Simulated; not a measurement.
The relaxed structure here is a generated cell of NbP: the first start was made by placing the elements on the sites of a structure type, and the end was not matched to a known phase here, so it may be hypothetical.

The end point of a relaxation of NbP. Method: PBEsol (plane waves to 420 eV, PAW, scalar-relativistic).

```
CELL_PARAMETERS angstrom
     -1.66601     1.66601     5.77034
      1.66601    -1.66601     5.77034
      1.66601     1.66601    -5.77034
ATOMIC_POSITIONS crystal
  Nb 0.82848 0.82848 0.00000
  P  0.50000 0.00000 0.50000
  Nb 0.17152 0.17152 0.00000
  P  0.00000 0.50000 0.50000
```

**Question.** Determine the symmetry and give the standard cell with its independent sites.

**Answer.** Space group I4/mmm (No. 139); a = b = 3.3320 Å, c = 11.5407 Å, α = β = γ = 90.00°

```csv
atom,site,symmetry,x,y,z
Nb,4e,4mm,0.0000,0.0000,0.1715
P,4c,mmm.,0.0000,0.5000,0.0000
```

**Question.** Give the shortest distances between elements (the closest pairs, up to four, under 3.6 Å).

**Answer.** P–P 2.36 Å; Nb–P 2.59 Å; Nb–Nb 2.97 Å.

* **Volume per atom**: 16.02 Å³
* **Band gap**: no gap (metallic)
* **Density of states at the Fermi level**: about 0.46 states/eV/atom (0.05 eV Fermi–Dirac broadening, 20×20×20 k-mesh)

No spin polarisation in the result.

The run could not lose the symmetry of its start, so the end can be a saddle point.

It was reached from a disturbed copy of a I4₁md (No. 109) cell, against which it lies +1.00 eV/atom.
